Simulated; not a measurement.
Calculated ²⁵Mg NMR of the central transition for NaYMg₁₄O₁₆

Cell: a Materials Project structure (computed, not necessarily an observed phase), taken as it stands.

```cif
data_NaYMg14O16
_symmetry_space_group_name_H-M 'P4/mmm'
_symmetry_Int_Tables_number 123
_cell_length_a 8.6697
_cell_length_b 8.6697
_cell_length_c 4.3559
_cell_angle_alpha 90.000
_cell_angle_beta 90.000
_cell_angle_gamma 90.000
loop_
_atom_site_label
_atom_site_type_symbol
_atom_site_symmetry_multiplicity
_atom_site_Wyckoff_symbol
_atom_site_fract_x
_atom_site_fract_y
_atom_site_fract_z
Na Na 1 c 0.5000 0.5000 0.0000
Y Y 1 a 0.0000 0.0000 0.0000
Mg3 Mg 2 f 0.5000 0.0000 0.0000
Mg5 Mg 4 m 0.2643 0.0000 0.5000
Mg7 Mg 4 o 0.2555 0.5000 0.5000
Mg13 Mg 4 j 0.2597 0.2597 0.0000
O17 O 4 l 0.0000 0.2574 0.0000
O18 O 4 n 0.5000 0.2361 0.0000
O21 O 4 k 0.2475 0.2475 0.5000
O25 O 1 b 0.0000 0.0000 0.5000
O26 O 2 e 0.5000 0.0000 0.5000
O28 O 1 d 0.5000 0.5000 0.5000
```

One atom of each set is listed.

Computed with an electronic-structure code: DFT, r2SCAN, plane waves and PAW, scalar-relativistic, 500 eV cutoff, Γ-centred 3×3×6 k-points, Fermi–Dirac smearing 0.02 eV.

²⁵Mg has I = 5/2 and Q = 199.4 mb (Pyykkö 2018); at 7.05 T its Larmor frequency is ν₀ = 18.4 MHz. Only the quadrupole interaction is simulated: positions count from each site's isotropic chemical shift, and shift anisotropy, dipolar and J coupling are left out.

(1) Give C_Q, η, the quadrupolar product P_Q = |C_Q|(1 + η²/3)^½, the second-order isotropic shift and the breadth of the pattern (static powder) for each Mg site.

## Answers

(1) 

```tsv
site	first shell	C_Q (MHz)	η	P_Q (MHz)	δ_QIS (ppm)	breadth (kHz)
Mg3	6 O at 2.05–2.18 Å	-8.30	0.54	8.70	-1342	174
Mg5	6 O at 2.04–2.29 Å	2.13	0.66	2.28	-92.4	12.3
Mg7	6 O at 2.12–2.21 Å	2.34	0.81	2.58	-118	16.2
Mg13	6 O at 2.09–2.25 Å	-3.10	0.20	3.12	-173	19.3
```

δ_QIS = −(ν_Q²/30ν₀²)[I(I+1) − 3/4](1 + η²/3) × 10⁶ ppm with ν_Q = 3|C_Q|/[2I(2I−1)]; it falls as 1/B₀² in ppm, and the breadth as 1/B₀ in kHz.

At this cell the r2SCAN pressure is -6 GPa, so with r2SCAN the cell would shrink if it were relaxed. The entry's cell may itself be off.

The run took 2.4 min of wall time (2.4 min of CPU time) and 1.5 GiB at its peak, on 1 thread of Arm Neoverse V1 (aarch64; 8 cores open to the job, memory cap 2.5 GiB, no GPU), a shared host with a load of 0.4 a core.
